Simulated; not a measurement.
CsPbI3 (cubic perovskite), relaxed with r²SCAN (plane waves, PAW): a = b = c = 6.333 Å, α = β = γ = 90.00°.

gap (eV): 1.70
B₀ by P(V) fit (GPa): 16.6

The same phase is relaxed and computed with HSE06 in the same code. What are the cell and these values now?

a = b = c = 6.3639 Å, α = β = γ = 90.00°.

- gap (eV) = 1.91
- B₀ by P(V) fit (GPa) = 15.9

Not the usual ambient phase: CsPbI3, cubic perovskite. All cells were relaxed under the symmetry of their starts (and spin orders); stability against distortions was not tested throughout. Scalar-relativistic: spin–orbit coupling is off unless named, which matters more the heavier the elements.

Potentials: the later of the program's two PAW sets.

The program is a plane-wave DFT code.
